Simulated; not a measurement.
AlSiGeN:
Space group R3m, hexagonal axes (No. 160); a = b = 2.9427 Å, c = 22.8835 Å, α = β = 90.00°, γ = 120.00°

```
atom  site  symmetry       x       y       z
----  ----  --------  ------  ------  ------
Al      3a        3m  0.0000  0.0000  0.0335
N       3a        3m  0.0000  0.0000  0.1201
Ge      3a        3m  0.0000  0.0000  0.4936
Si      3a        3m  0.0000  0.0000  0.6029
```
(The calculation used a cell of 4 atoms; values per cell refer to that cell.)

Relaxed at zero pressure with DFT-PBEsol with PAW potentials.

**Question.** The volume is lowered by 6 % and shape and atoms relax at that volume. What pressure results, and how do the axes share the change?

**Answer.** 6.6 GPa; a -2.0 %, b -2.0 %, c -2.2 %; the energy rises by 17 meV/atom.

**Question.** Give the new structure.

**Answer.** 
Space group R3m, hexagonal axes (No. 160); a = 2.8848 Å, b = 2.8848 Å, c = 22.3822 Å, α = 90.00°, β = 90.00°, γ = 120.00°

```tsv
atom	site	symmetry	x	y	z
Al	3a	3m	0.0000	0.0000	0.0324
N	3a	3m	0.0000	0.0000	0.1197
Ge	3a	3m	0.0000	0.0000	0.4944
Si	3a	3m	0.0000	0.0000	0.6035
```

The phase is kept; no other phase was compared at this pressure.

The start of the workflow was typed in or built on a structure type; neither database checked (COD, Materials Project) lists it. Its standing as an ambient phase is unchecked. The cell was relaxed with PBEsol under the symmetry of its start; whether a distortion lowers the energy is not shown.

Potentials: the earlier of the program's two PAW sets. The files were generated under PBE; for other functionals the program regenerates the frozen cores, and for LDA and PBEsol the local potential too.
